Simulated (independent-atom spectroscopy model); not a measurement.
**Microprobe k-ratios of CaAlSiH**

Material: CaAlSiH, density 2.286 g/cm³ (from a DFT-relaxed cell). k-ratios are calculated against notional pure-element standards by Monte Carlo with 8000 tracks; absorption is included, secondary fluorescence is not, and H to Be give no line.

Beam 20 keV at normal incidence, take-off angle 40°.

```tsv
line	mass share (%)	k-ratio	k / mass fraction	escaping fraction	mean depth (nm)
Ca Kα	41.7	0.375	0.90	0.87	1200
Al Kα	28.0	0.216	0.77	0.65	1300
Si Kα	29.2	0.189	0.65	0.55	1300
```

Run: 0.81 s of CPU time on 1 thread of Intel(R) Xeon(R) Processor @ 2.60GHz (shared host), peak memory 0.87 GiB. The time includes the standards where they had not yet been cached.
